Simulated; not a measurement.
According to plane-wave PAW PBE+D3(BJ), Ti in the hexagonal phase (P6/mmm; Ti on 1a, Ti on 2d) relaxes to a = 4.495 Å, c = 2.785 Å.

Electronic character: metallic (no gap).

This is a known high-pressure phase of the composition, computed here at zero pressure and temperature. Symmetry was held in the PBE+D3(BJ) relaxation; whether a distortion lowers the energy is not shown. The run is not spin-polarised. The pairwise dispersion correction was not fitted to metals. Axis ratios of metals converge slowly with the k-mesh, so a and c are less sure than the volume.

Potentials: the earlier of the program's two PAW sets.
